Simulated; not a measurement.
Consider the following.

BeTe:
```xyz
4
Lattice="3.8013 0.0000 0.0000 -1.9006 3.2920 0.0000 0.0000 0.0000 5.9775" Properties=species:S:1:pos:R:3 pbc="T T T"
Be     0.0000     0.0000     0.0000
Be     0.0000     0.0000     2.9887
Te     0.0000     2.1947     1.4944
Te     1.9006     1.0973     4.4831
```

This is the PBEsol-relaxed structure. Cartesian axes are those of the cell as given.

Problem. All from PBEsol (plane waves, PAW), unless another level is named. Estimate the bulk modulus (Birch–Murnaghan fit).

Solution. 727 kbar.

Problem. And the highest zone-centre frequency?

Solution. 376 cm⁻¹.

Problem. Give the elastic constants (relaxed ions, GPa).

Solution. C11 = 114, C12 = 52.1, C13 = 50.9, C33 = 122, C44 = 13.0.

Space group P6_3/mmc (NiAs type). This is a known high-pressure phase of the composition, computed here at zero pressure and temperature. Symmetry was held in the PBEsol relaxation. At this level the phase is dynamically unstable (imaginary phonons). As this level gives no gap, shear constants depend on the k-mesh and smearing (Fermi–Dirac, 0.1 eV here). As this level gives no gap, phonon frequencies hold no LO–TO term and depend on the k-mesh and smearing (Fermi–Dirac, 0.1 eV here). Spin–orbit coupling is left out wherever it is not named.

Potentials: the earlier of the program's two PAW sets. The files were generated under PBE; for other functionals the program regenerates the frozen cores, and for LDA and PBEsol the local potential too.
